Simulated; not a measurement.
Given:

Gd:
```
Gd
1.0
    3.53912     0.00000     0.00000
   -1.76956     3.06496     0.00000
    0.00000     0.00000     5.64429
Gd
2
Direct
  0.33333   0.66667   0.50000
  0.66667   0.33333   0.00000
```
The run is spin-polarised.

This is the PBEsol-relaxed structure.

Question: All from the unnamed program at the PBEsol level (PAW), unless another level is named. Predict the magnetic order.

Answer: antiferromagnetic.

Space group P6_3/mmc (hcp (Mg type)). The cell was relaxed with PBEsol under the symmetry of its start, as lowered by the spin order. Magnetic state: antiferromagnetic, chosen from 5 collinear starts compared on coarse meshes (ties went to the first, and starts can fall back to one state), not a proven ground state. Textbook magnetic order: ferromagnetic. Caveat: open 4f shells can settle in a state that is not the lowest. No Hubbard U is applied. Spin–orbit coupling is left out wherever it is not named.

Potentials: the earlier of the program's two PAW sets. The files were generated under PBE; for other functionals the program regenerates the frozen cores, and for LDA and PBEsol the local potential too.
